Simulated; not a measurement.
Relaxed-ion elastic tensor of C in space group R-3m (No. 166; Pearson symbol hR10) in GPa (Voigt order), plane-wave PAW PBEsol; density 3.55 g/cm³, 5.61 Å³ per atom.

```
 1190    108   47.2   10.0    0.0    0.0
  108   1190   47.2  -10.0    0.0    0.0
 47.2   47.2   1260    0.0    0.0    0.0
 10.0  -10.0    0.0    484    0.0    0.0
  0.0    0.0    0.0    0.0    484   10.0
  0.0    0.0    0.0    0.0   10.0    542
```

Question: Is the crystal mechanically stable?

Answer: Yes: the smallest eigenvalue of C is 483 GPa.

Question: Work out the Voigt, Reuss and Hill averages.

Answer: K_V = 450, K_R = 450, K_H = 450; G_V = 532, G_R = 528, G_H = 530 GPa.

Question: Give Young's modulus, Poisson's ratio, Pugh's ratio and the universal anisotropy index.

Answer: E = 9KG/(3K + G) = 1140 GPa; ν = 0.08; K/G = 0.85 (brittle by the Pugh limit of 1.75); A_U = 5G_V/G_R + K_V/K_R − 6 = 0.04.

Question: Estimate the sound speeds and the Debye temperature.

Answer: v_l = √((K + 4G/3)/ρ) = 18000 m/s, v_t = √(G/ρ) = 12200 m/s, mean 13300 m/s; Θ = (h/k)(3n/4πV)^(1/3) v_m = 2230 K.

Question: How much does each axis shrink under pressure?

Answer: Linear compressibilities β_i = Σ_j S_ij (j = 1 to 3): x 0.74, y 0.74, z 0.74 per TPa.

The workflow started from a Materials Project entry (that database holds measured and hypothetical structures alike); the Crystallography Open Database files this formula in space group No. 166, but the cells were not matched. It is not the phase usual at ambient conditions (space group No. 194, 227). The cell was relaxed with PBEsol under the symmetry of its start; whether a distortion lowers the energy is not shown.

Potentials: the later of the program's two PAW sets.
